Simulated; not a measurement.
A starting guess for Ge₂Sb₂TeSe₄:

```xyz
9
Lattice="3.9511 0.0000 0.0000 -1.9755 3.4217 0.0000 0.0000 0.0000 16.6750" Properties=species:S:1:pos:R:3 pbc="T T T"
Ge     0.0000     0.0000     5.5403
Ge     0.0000     0.0000    11.1347
Sb     0.0000     2.2812     1.8786
Sb     1.9755     1.1406    14.7964
Te     0.0000     0.0000     0.0000
Se     0.0000     2.2812    13.1751
Se     1.9755     1.1406     3.4999
Se     0.0000     2.2812     6.8541
Se     1.9755     1.1406     9.8209
```

Q: What pressure and largest force component does DFT-r²SCAN+D4 with PAW potentials find here?

A: 3.9 GPa and 1.52 eV/Å.

Q: Cell and atoms are relaxed under the start's symmetry. What changes?

A: The volume grows by 5.3 % and the energy changes by -49 meV/atom; space group P-3m1. Structure at the end of this first relaxation, on a coarse k-mesh:
```xyz
9
Lattice="3.9956 0.0000 0.0000 -1.9978 3.4603 0.0000 0.0000 0.0000 17.1628" Properties=species:S:1:pos:R:3 pbc="T T T"
Ge     0.0000     0.0000     5.8785
Ge     0.0000     0.0000    11.2843
Sb     0.0000     2.3069     2.1146
Sb     1.9978     1.1534    15.0482
Te     0.0000     0.0000     0.0000
Se     0.0000     2.3069    13.4752
Se     1.9978     1.1534     3.6876
Se     0.0000     2.3069     7.1254
Se     1.9978     1.1534    10.0374
```

The start of the workflow was typed in or built on a structure type; neither database checked (COD, Materials Project) lists it. Its standing as an ambient phase is unchecked. The r²SCAN+D4 relaxation kept the symmetry of its start; its stability against distortions is not shown here. Spin–orbit coupling is left out wherever it is not named.

Potentials: the later of the program's two PAW sets.
